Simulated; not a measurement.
Input file for the program:

Input:
```yaml
crystal:
  lattice:
    - [-1.669296, 1.669296, 4.085674]
    - [1.669296, -1.669296, 4.085674]
    - [1.669296, 1.669296, -4.085674]
  atoms:
    - { symbol: Cu, position: [0.0, 0.0, 0.0] }
    - { symbol: Al, position: [0.3353, 0.3353, 0.0] }
    - { symbol: Al, position: [0.6647, 0.6647, 0.0] }
kpoints:
  mp_grid: { grid: [14, 14, 14] }
basis: { xc_grid: 2 }
hamiltonian:
  xc: pbe
  pseudopotentials: { kind: paw }
scf:
  occupations: { method: gaussian, width: 0.1 }
relax:
  f_tol: 0.02
  max_steps: 150
  cell: {}
output: { eigenvalues: true }
```

Output (shortened):

```
Pseudopotential: Cu, paw, valence charge 19
Pseudopotential: Al, paw, valence charge 3
Functional definition: PBE
Crystal: 3 atoms, lattice volume = 45.540 Å³
Basis set: ecut = 420 eV, 897 PW (Γ), exchange–correlation on 64×64×64 points (8 copies of the dense FFT grid, shifted against one another)
Bands: 17, of which v1, the nominal top of the filled ones, is band 13 counted from 1 (12 counted from 0)
Symmetry: 16 space group operations
Space group: I4/mmm (ITA 139), of the structure as read, at distance tolerance 3.6e-5 Å
k-points: 244 of 2744
SCF 1 converged in 6 iterations: F = -7700.214338 eV  dr2 = 1.22e-8
relax step   1: F+E_penalty+E_count = -7700.21433810 eV  Δ(F+E_penalty+E_count) = +0.000e0 eV  max|allowed force component| = 2.644e-1 eV/Å  Δτ_max = 0.0000 Å  P = -1.466 GPa  Ω = 45.540 Å³  (6 SCF iters, dr2 threshold 1.00e-7 eV, accepted)
Crystal: 3 atoms, lattice volume = 45.063 Å³
SCF 2 converged in 6 iterations: F = -7700.234224 eV  dr2 = 3.62e-8
relax step   2: F+E_penalty+E_count = -7700.23422384 eV  Δ(F+E_penalty+E_count) = -1.989e-2 eV  max|allowed force component| = 4.690e-2 eV/Å  Δτ_max = 0.0176 Å  P = -0.288 GPa  Ω = 45.063 Å³  energy of the carried Pulay correction = +2.043e-4 eV  (6 SCF …
Crystal: 3 atoms, lattice volume = 44.848 Å³
Basis set: ecut = 420 eV, 873 PW (Γ), exchange–correlation on 64×64×64 points (8 copies of the dense FFT grid, shifted against one another)
SCF 3 converged in 6 iterations: F = -7700.245030 eV  dr2 = 5.25e-8
relax step   3: F+E_penalty+E_count = -7700.24503008 eV  Δ(F+E_penalty+E_count) = -1.081e-2 eV  max|allowed force component| = 1.527e-1 eV/Å  Δτ_max = 0.0039 Å  P = +0.638 GPa  Ω = 44.848 Å³  energy of the carried Pulay correction = +2.971e-4 eV  (6 SCF …
Crystal: 3 atoms, lattice volume = 45.306 Å³
Basis set: ecut = 420 eV, 869 PW (Γ), exchange–correlation on 64×64×64 points (8 copies of the dense FFT grid, shifted against one another)
SCF 4 converged in 6 iterations: F = -7700.250148 eV  dr2 = 1.38e-7
relax step   4: F+E_penalty+E_count = -7700.25014777 eV  Δ(F+E_penalty+E_count) = -5.118e-3 eV  max|allowed force component| = 1.098e-1 eV/Å  Δτ_max = 0.0169 Å  P = +0.541 GPa  Ω = 45.306 Å³  energy of the carried Pulay correction = +9.990e-5 eV  (6 SCF …
Crystal: 3 atoms, lattice volume = 45.502 Å³
Basis set: ecut = 420 eV, 877 PW (Γ), exchange–correlation on 64×64×64 points (8 copies of the dense FFT grid, shifted against one another)
SCF 5 converged in 6 iterations: F = -7700.252006 eV  dr2 = 1.25e-8
relax step   5: F+E_penalty+E_count = -7700.25200577 eV  Δ(F+E_penalty+E_count) = -1.858e-3 eV  max|allowed force component| = 1.055e-2 eV/Å  Δτ_max = 0.0042 Å  P = -0.154 GPa  Ω = 45.502 Å³  energy of the carried Pulay correction = +1.598e-5 eV  (6 SCF …
Crystal: 3 atoms, lattice volume = 45.426 Å³
SCF 6 converged in 6 iterations: F = -7700.252083 eV  dr2 = 2.53e-9
relax step   6: F+E_penalty+E_count = -7700.25208294 eV  Δ(F+E_penalty+E_count) = -7.717e-5 eV  max|allowed force component| = 2.517e-3 eV/Å  Δτ_max = 0.0004 Å  P = +0.020 GPa  Ω = 45.426 Å³  energy of the carried Pulay correction = +4.844e-5 eV  (6 SCF …
Crystal: 3 atoms, lattice volume = 45.426 Å³
SCF 7 converged in 7 iterations: F = -7700.252397 eV  dr2 = 4.91e-13
relax step   7: F+E_penalty+E_count = -7700.25239675 eV  Δ(F+E_penalty+E_count) = -3.138e-4 eV  max|allowed force component| = 2.593e-3 eV/Å  Δτ_max = 0.0000 Å  P = +0.040 GPa  Ω = 45.426 Å³  stress off target by 5.54e-2 GPa  SCF on the basis re-selected at …
Crystal: 3 atoms, lattice volume = 45.453 Å³
SCF 8 converged in 6 iterations: F = -7700.252391 eV  dr2 = 4.67e-11
relax step   8: F+E_penalty+E_count = -7700.25239088 eV  Δ(F+E_penalty+E_count) = +5.865e-6 eV  max|allowed force component| = 4.120e-4 eV/Å  Δτ_max = 0.0001 Å  P = +0.001 GPa  Ω = 45.453 Å³  energy of the carried Pulay correction = -1.251e-5 eV  (6 SCF …
Crystal: 3 atoms, lattice volume = 45.453 Å³
SCF 9 converged in 8 iterations: F = -7700.252403 eV  dr2 = 1.92e-14
relax step   9: F+E_penalty+E_count = -7700.25240273 eV  Δ(F+E_penalty+E_count) = -1.184e-5 eV  max|allowed force component| = 4.139e-4 eV/Å  Δτ_max = 0.0000 Å  P = +0.002 GPa  Ω = 45.453 Å³  stress off target by 2.06e-3 GPa  SCF on the basis re-selected at …
SCF converged after 8 iterations
Stability not checked: this state was not tested for a lower state beside it, because too few of the mixer's solves of this state at the end of the SCF gave a …
Free energy (F): -7700.252403 eV
Harris-Foulkes:  -7700.252403 eV  (|F-HF|=4.55e-12)
Internal energy: -7700.246601 eV  (E = F + TS)
E sigma→0 (E₀):  -7700.249502 eV
Entropy (-TS):   -0.005802 eV (-1.934 meV/atom)
Fermi energy:    10.369524 eV
--- Per-component energies (eV) ---
  E_band       = -463.993007
  E_kinetic    = 345.111441
  E_local      = -5800.178923  (includes V_loc(G=0)·N_el)
  E_nonlocal   = 408.682670
  E_hartree    = 2606.312496
  E_xc         = -169.025998
  E_vxc        = -173.474193  (∫ρ·V_xc dr)
  E_paw        = -2596.292832  (= ΣΔE_a)
  E_vpaw       = -456.759275  (= ΣTr[D̂ρ^β])
  E_aug_tail   = 0.000272  (compensation charges beyond the density's cutoff)
  E_ewald      = -2494.855727
  E_smearing   = -0.005802  (= −TS)
  E_closure    = 0.000000  (closes the sum)
  Σ components = -7700.252403   (vs F -7700.252403, Δ=0.00e0)
--- Forces (eV/Å), atoms counted from 1 ---
  atom   1  Cu     0.00000000     0.00000000     0.00000000
  atom   2  Al     0.00000000     0.00000000     0.00041393
  atom   3  Al     0.00000000     0.00000000    -0.00041393
  max |Σ_I F_I| component: 7.59e-19 eV/Å
--- Stress (GPa, compression-positive) ---
        0.002061       0.000000       0.000000
        0.000000       0.002061       0.000000
        0.000000       0.000000       0.000801
  P = ⅓ Tr σ = 0.0016 GPa (0.016 kbar)
--- Band table (eV; the first three rows and the last of 244) ---
  k-point 0: bands = ["-103.1700", "-60.6028", "-60.4980", "-60.4980", "-0.5684", "5.7244", "6.4417", "6.5228", "6.5228", "6.8471", "9.3931", "10.1992", "13.4037", "13.4037", "13.7193", "13.7193", "14.5578"]
  k-point 1: bands = ["-103.1700", "-60.6028", "-60.4980", "-60.4980", "-0.4395", "5.7711", "6.4544", "6.4804", "6.4937", "6.8132", "9.5019", "10.1930", "12.4709", "12.6625", "13.1888", "13.2163", "15.7695"]
  k-point 2: bands = ["-103.1700", "-60.6027", "-60.4982", "-60.4981", "-0.0549", "5.8940", "6.3561", "6.4290", "6.4957", "6.7074", "9.6965", "10.1489", "11.4034", "11.7553", "12.2165", "12.4569", "17.5392"]
  k-point 243: bands = ["-103.1700", "-60.6028", "-60.4980", "-60.4980", "1.6112", "2.2345", "6.3370", "6.4114", "6.7243", "6.7243", "6.8644", "10.8432", "10.8432", "13.3674", "13.8407", "19.7472", "19.7472"]
--- Relaxed structure (7 steps of the walk, 7 accepted, 2 SCFs on fresh bases) ---
  F+E_penalty+E_count = -7700.25240273 eV   max|allowed force component| = 4.139e-4 eV/Å   (the final SCF, on the basis selected at the relaxed cell)
  cell:  # Å, volume = 45.4530 Å³
    - [-1.7174097701782793, 1.7174097701782793, 3.8526089828234555]
    - [1.7174097701782793, -1.7174097701782793, 3.8526089828234555]
    - [1.7174097701782793, 1.7174097701782793, -3.8526089828234555]
  atoms:
    - { symbol: Cu, position: [0.0, 0.0, 0.0] }
    - { symbol: Al, position: [0.3344431210785978, 0.3344431210785978, 0.0] }
    - { symbol: Al, position: [0.665556878921402, 0.665556878921402, 0.0] }
```

Cost: about 90 core-seconds (a rough figure) on shared cores.

The cell is a constructed one: a structure type filled with these elements; the Crystallography Open Database copy checked does not list it. It is not the phase usual at ambient conditions (space group No. 140). The PBE relaxation kept the symmetry of its start; its stability against distortions is not shown here. No spin polarisation was allowed.

Potentials: the later of the program's two PAW sets.

The program is a plane-wave DFT code.
